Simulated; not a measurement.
BaTe:
```yaml
crystal:
  lattice:
    - [0.00000, 3.47075, 3.47075]
    - [3.47075, 0.00000, 3.47075]
    - [3.47075, 3.47075, 0.00000]
  atoms:
    - { symbol: Ba, position: [0.00000, 0.00000, 0.00000] }
    - { symbol: Te, position: [0.50000, 0.50000, 0.50000] }
```

Relaxed with PBEsol.

Problem. Decompose the optical modes at the zone centre into irreducible representations, and say which are infrared and Raman allowed.

Solution. Point group m-3m: Γ_opt = T1u. Infrared: T1u. Raman: none.

Problem. Assign frequencies (DFPT, PBEsol (plane waves, PAW); without the LO–TO term).

Solution. T1u 95 cm⁻¹.

Space group Fm-3m (rock salt). The PBEsol relaxation kept the symmetry of its start; of distortions, only those at the zone centre were tested. Spin–orbit coupling is left out wherever it is not named.

Potentials: the later of the program's two PAW sets.
